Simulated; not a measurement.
## Is this Mg3CdSe4 stable against decomposition?

Theory: DFT PBE, scalar-relativistic, plane waves, PAW. All cells share a 420 eV cutoff and Γ-centred k meshes spaced at most about 0.3 Å⁻¹ (2π included). No spin polarisation.

Formation energies are uncorrected and refer to the elements' standard structures at the same level.

Temperature and zero-point effects are left out. The reference form of Se is held partly by dispersion forces, which this level lacks.

The competitors are the elements and 15 reference phases of this chemical system (from databases or known types, among them CdSe, CdSe2, Mg15Cd, Mg2Cd, Mg3Cd, Mg5Cd, Mg5Se, Mg7Cd), relaxed at the same level; other known phases may be missing.

The candidate was reached from: Mg and Cd ordered on rock salt sites.

```xyz
8
Lattice="1.9691 1.1369 12.8729 -1.9691 1.1369 12.8729 0.0000 -2.2738 12.8729" Properties=species:S:1:pos:R:3 pbc="T T T"
Mg    0.0000    0.0000    9.5980
Mg    0.0000    0.0000   19.3093
Mg    0.0000    0.0000   29.0206
Cd    0.0000    0.0000    0.0000
Se    0.0000    0.0000   24.0376
Se    0.0000    0.0000   33.7619
Se    0.0000    0.0000    4.8567
Se    0.0000    0.0000   14.5810
```

Q: Where does it stand against these competitors?

A: Not stable. Its formation energy is -1.042 eV/atom. The lowest competing mixture at this composition is this:

```
phase       space group             source  share of atoms  ΔE_f (eV/atom)
 CdSe   F-43m (No. 216)  Materials Project          0.2500          -0.633
 MgSe  P6_3mc (No. 186)  Materials Project          0.7500          -1.261
```

The mixture lies at -1.104 eV/atom, and the candidate lies 62 meV/atom above it. The candidate matches no cell in the subsets of the Crystallography Open Database and the Materials Project at hand. It is metastable at best. Whether it is a true minimum wasn't tested by phonons.
